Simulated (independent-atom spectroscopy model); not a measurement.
## X-ray reflectivity of BN / ZnSe / CdTe / SiO₂ / Al₂O₃

Simulated: specular X-ray reflectivity by Parratt recursion with Névot-Croce roughness and Henke factors; no beam divergence or background; θ is the grazing angle of incidence, not 2θ. Photon energy 10000 eV; layers from the top.

| layer | density (g/cm³) | thickness (nm) | roughness of its top (nm) |
| --- | --- | --- | --- |
| BN | 1.85 | 42.4 | 0.22 |
| ZnSe | 4.8 | 4.68 | 0.28 |
| CdTe | 5.18 | 15.8 | 0.66 |
| SiO₂ | 1.95 | 4.04 | 0.77 |
| Al₂O₃ | 3.95 | substrate | 0.87 |

(θ (°), log₁₀ R): (0.060, 0.00), (0.070, 0.00), (0.080, 0.00), (0.090, 0.00), (0.100, 0.00), (0.110, 0.00), (0.120, 0.00), (0.130, 0.00), (0.140, 0.00), (0.150, 0.00), (0.160, -0.01), (0.170, -0.12), (0.180, -0.07), (0.190, -0.06), (0.200, -0.10), (0.210, -0.23), (0.220, -0.24), (0.230, -0.46), (0.240, -0.28), (0.250, -0.43), (0.260, -0.71), (0.270, -0.83), (0.280, -0.87), (0.290, -1.16), (0.300, -1.99), (0.310, -2.07), (0.320, -1.64), (0.330, -1.73), (0.340, -1.88), (0.350, -1.56), (0.360, -1.34), (0.370, -1.35), (0.380, -1.60), (0.390, -2.15), (0.400, -2.57), (0.410, -2.27), (0.420, -2.33), (0.430, -3.09), (0.440, -3.10), (0.450, -2.22), (0.460, -1.98), (0.470, -2.02), (0.480, -2.28), (0.490, -2.52), (0.500, -2.34), (0.510, -2.17), (0.520, -2.21), (0.530, -2.50), (0.540, -3.23), (0.550, -4.41), (0.560, -3.24), (0.570, -3.20), (0.580, -3.89), (0.590, -3.61), (0.600, -2.84), (0.610, -2.55), (0.620, -2.52), (0.630, -2.69), (0.640, -3.07), (0.650, -3.35)

The reflectivity stays below one half from 0.25° on. Away from its ends the grid shows 9 minima deeper than 0.02 in log₁₀ R, and log₁₀ R is -3.4 at 0.65°.
